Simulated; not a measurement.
LiF:
```cif
data_FLi
_chemical_formula_sum 'Li1 F1'
_space_group_name_H-M_alt 'P 1'
_space_group_IT_number 1
_cell_length_a 2.83307
_cell_length_b 2.83307
_cell_length_c 2.83307
_cell_angle_alpha 60.000
_cell_angle_beta 60.000
_cell_angle_gamma 60.000
loop_
_space_group_symop_operation_xyz
  'x, y, z'
loop_
_atom_site_label
_atom_site_type_symbol
_atom_site_fract_x
_atom_site_fract_y
_atom_site_fract_z
_atom_site_occupancy
Li1 Li 0.00000 0.00000 0.00000 1
F1 F 0.50000 0.50000 0.50000 1
```

Relaxed with PBEsol.

Give the optical modes at the zone centre with their infrared activity from DFPT, PBEsol in a plane-wave PAW code.

Transverse frequencies, without the LO–TO term; a row sums one degenerate level.

```csv
ω (cm⁻¹),degeneracy,IR ((D/Å)²/amu),activity,symmetry
299,3,14.95,IR,T1u
```

How high does the top mode go among those that the LO–TO term moves?

637 cm⁻¹ for q along x.

Space group Fm-3m (rock salt). Symmetry was held in the PBEsol relaxation; phonons on a q-mesh show no instability.

Potentials: the earlier of the program's two PAW sets. The files were generated under PBE; for other functionals the program regenerates the frozen cores, and for LDA and PBEsol the local potential too.
